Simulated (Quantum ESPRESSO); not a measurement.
Electric field gradients in Cs$_{2}$NaAlF$_{6}$

```
AlCs2NaF6
1.0
    0.00000     4.37511     4.37511
    4.37511     0.00000     4.37511
    4.37511     4.37511     0.00000
Cs Na Al F
2 1 1 6
Direct
  0.75000   0.75000   0.75000
  0.25000   0.25000   0.25000
  0.50000   0.50000   0.50000
  0.00000   0.00000   0.00000
  0.78719   0.21281   0.21281
  0.21281   0.78719   0.78719
  0.21281   0.78719   0.21281
  0.78719   0.21281   0.78719
  0.21281   0.21281   0.78719
  0.78719   0.78719   0.21281
```
Geometry: a computed entry of the Materials Project; it was not checked against measured cells. It is Cs2NaAlF6 in Fm-3m; whether this form has been observed was not checked. Stability against distortions was not tested.

Computed: field gradients by PBE PAW (JTH datasets; density from pw.x of a modified build of Quantum ESPRESSO, gradients reconstructed from it by a script), 30 Ha, k-mesh 5×5×5 through Γ.

```
site                         site symmetry  Vzz (a.u.)   η_Q  ∣C_Q∣ (MHz)
---------------------------  -------------  ----------  ----  -----------
Cs (atoms 1, 2)                       -43m           0     –    0 (¹³³Cs)
Na (atom 3)                           m-3m           0     –     0 (²³Na)
Al (atom 4)                           m-3m           0     –     0 (²⁷Al)
F (atoms 5, 6, 7, 8, 9, 10)            4mm       0.784  0.00            –
```

Quadrupole moments taken as inputs (sizes, barn, from the tables of PySCF and pymatgen): ¹³³Cs 0.00343, ²³Na 0.104, ²⁷Al 0.1466.

Principal values are ordered |Vxx| ≤ |Vyy| ≤ |Vzz|, η = (Vxx − Vyy)/Vzz, and C_Q = eQVzz/h is given by its size. Cores are frozen. Against all-electron runs on small test molecules, this scheme's |Vzz| missed by −6 to +4 % (−29 % in KF) on F. Static lattice: thermal averaging is not included.
